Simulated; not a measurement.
In2SeS (P3m1), relaxed with r²SCAN (plane waves, PAW): a = b = 4.0511 Å, c = 9.5823 Å, α = β = 90.00°, γ = 120.00°.

- gap (eV) = 0.83
- ΔH_f (eV/atom) = -0.56
- electron conductivity mass (mₑ) = 0.23

### Question
The same phase is relaxed and computed with PBEsol in the same code. What are the cell and these values now?

### Answer
a = 4.009 Å, b = 4.009 Å, c = 9.217 Å, α = 90.00°, β = 90.00°, γ = 120.00°.

- gap (eV): 0.38
- ΔH_f (eV/atom): -0.38
- electron conductivity mass (mₑ): 0.18

Typed or built starts, not in the databases checked: In2SeS, P3m1 (In on 1a, In on 1b, Se on 1b, S on 1a). Unstable at this level: In2SeS, P3m1 (In on 1a, In on 1b, Se on 1b, S on 1a) with PBEsol. All cells were relaxed under the symmetry of their starts (and spin orders); stability against distortions was not tested throughout. Spin–orbit coupling is left out wherever it is not named.

Potentials: the earlier of the program's two PAW sets. The files were generated under PBE; for other functionals the program regenerates the frozen cores, and for LDA and PBEsol the local potential too.

The program is a plane-wave DFT code.

Formation energies count from the lowest solids of the elements computed at the same level, not from gases.
